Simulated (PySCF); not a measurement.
# What different calculations give for Cl3Y (SMILES [Cl][Y]([Cl])[Cl])

**Molecular properties.** Dipole moment: 0.00 D (CAM-B3LYP/def2-TZVPD, PySCF) [1]. Dipole moment: 0.00 D (M06-2X/def2-TZVPD, PySCF) [2]. Dipole moment: 0.00 D (PBE/def2-TZVPD, PySCF) [1]. Dipole moment: 0.00 D (PBE/def2-TZVPD, PySCF) [2]. Highest occupied level: -10.49 eV (CAM-B3LYP/def2-TZVPD, PySCF) [1]. Highest occupied level: -10.44 eV (M06-2X/def2-TZVPD, PySCF) [2]. Highest occupied level: -7.77 eV (PBE/def2-TZVPD, PySCF) [1]. Highest occupied level: -7.77 eV (PBE/def2-TZVPD, PySCF) [2]. Mean static polarisability: 78.6 bohr³ (CAM-B3LYP/def2-TZVPD, PySCF) [1]. Mean static polarisability: 78.5 bohr³ (M06-2X/def2-TZVPD, PySCF) [2]. Mean static polarisability: 84.9 bohr³ (PBE/def2-TZVPD, PySCF) [1]. Mean static polarisability: 85.1 bohr³ (PBE/def2-TZVPD, PySCF) [2]. Orbital gap: 8.32 eV (CAM-B3LYP/def2-TZVPD, PySCF) [1]. Orbital gap: 7.97 eV (M06-2X/def2-TZVPD, PySCF) [2]. Orbital gap: 4.05 eV (PBE/def2-TZVPD, PySCF) [2]. Orbital gap: 4.06 eV (PBE/def2-TZVPD, PySCF) [1].

[1] gas phase, geometry r2SCAN-D4/def2-SVP. [2] gas phase, geometry B3LYP-D3(BJ)/def2-SVP.

Levels differ between rows, so values are not all on one footing.
